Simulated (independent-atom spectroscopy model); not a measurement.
## YNi₂Ge₂: calculated X-ray and electron spectroscopy data

Density 7.345 g/cm³ (from a DFT-relaxed cell); formula mass 351 g/mol; mass fractions Y 25.3 %, Ni 33.4 %, Ge 41.3 %.

**X-ray optical constants.** Computed refractive index n = 1 − δ + iβ (Henke tables, independent atoms, no near-edge structure). The attenuation length counts photoabsorption alone, and no critical angle is given where β exceeds 0.3 δ.

```
hν (eV)          δ          β  attenuation length (μm)  critical angle (°)
   82.9  2.950e-02  4.687e-02                   0.0254                   –
    277  8.865e-03  7.175e-03                   0.0496                   –
  929.7  1.089e-03  4.775e-04                    0.222                   –
 1486.7  5.356e-04  2.055e-04                    0.323                   –
   3460  1.145e-04  1.502e-05                     1.90               0.867
   5380  4.694e-05  2.998e-06                     6.12               0.555
 5414.7  4.633e-05  2.928e-06                     6.22               0.552
 6930.3  2.786e-05  1.171e-06                     12.2               0.428
```

The total electron density is 2.00 per Å³.

**Photoelectron survey.** Simulated survey. Each area is atoms × Dirac-Hartree-Slater cross section × dipole angular factor (unpolarised light) × TPP-2M mean free path, with flat transmission and tabulated elemental binding energies, so there are no chemical shifts. The TPP-2M gap parameter is set to 0, which shortens the paths if the solid is an insulator. Listed are full shells bound by more than 14 eV, with kinetic energy above 150 eV and area above 1 % of the strongest (a doublet is listed only if both partners pass the cuts on binding and kinetic energy, and then whole if its stronger partner passes 1 %); Auger lines and the 2s levels of N, O and F are left out, and shallow levels are bands in real solids.

Conditions: photon energy 1486.7 eV, 54.7° between source and analyser.

Peaks as binding energy (eV) (assignment, relative intensity): 23.1 (Y 4p3/2, 3.9), 24.4 (Y 4p1/2, 2.0), 29.2 (Ge 3d5/2, 10.9), 29.8 (Ge 3d3/2, 7.5), 43.8 (Y 4s, 2.1), 66.2 (Ni 3p3/2, 18.6), 68.0 (Ni 3p1/2, 9.7), 110.8 (Ni 3s, 11.2), 120.8 (Ge 3p3/2, 29.8), 124.9 (Ge 3p1/2, 15.5), 155.8 (Y 3d5/2, 21.4), 157.7 (Y 3d3/2, 14.7), 180.1 (Ge 3s, 14.9), 298.8 (Y 3p3/2, 26.6), 310.6 (Y 3p1/2, 13.6), 392.0 (Y 3s, 10.6), 852.7 (Ni 2p3/2, 100.0), 870.0 (Ni 2p1/2, 50.7), 1008.6 (Ni 2s, 30.3), 1217.0 (Ge 2p3/2, 96.8), 1248.1 (Ge 2p1/2, 46.6).

**Photon attenuation.** Calculated by the mixture rule from the Elam, Ravel and Sieber tables (narrow beam).

```tsv
hν (keV)	μ/ρ (cm²/g)	half-value layer (mm)	photo (%)	coherent (%)	incoherent (%)
15	67.21	0.0140	98.3	1.5	0.1
17.2	67.94	0.0139	98.6	1.3	0.1
30	15.07	0.0626	96.6	2.6	0.8
34.2	10.49	0.0900	95.8	3.1	1.2
40	6.793	0.139	94.4	3.7	1.8
59.54	2.271	0.416	88.6	5.7	5.7
140.5	0.3001	3.14	51.5	9.5	39.0
150	0.2676	3.53	47.4	9.4	43.2
200	0.1758	5.37	30.5	8.4	61.1
334	0.1088	8.67	11.1	5.0	83.8
```

**Core-loss edges.** Simulated for a thin specimen: atoms × partial cross section (first Born approximation, Dirac-Hartree-Slater continuum), single scattering, no white lines or giant resonances. Listed are K, p, d and f edges from 35 to 3200 eV; where a pair is split by more than 0.35 of the window only the lower edge is given, and overlap of windows is ignored.

Conditions: 200 keV beam, collection semi-angle 20 mrad, window 200 eV.

| edge (eV) | assignment | relative intensity | cross section (b) |
| --- | --- | --- | --- |
| 66 | Ni M2,3 | 100.0 | 46400 |
| 121 | Ge M2,3 | 52.5 | 24400 |
| 156 | Y M4,5 | 96.3 | 89300 |
| 299 | Y M2,3 | 10.1 | 9390 |
| 853 | Ni L2,3 | 7.5 | 3500 |
| 1217 | Ge L2,3 | 3.4 | 1560 |
| 2080 | Y L3 | 0.30 | 275 |
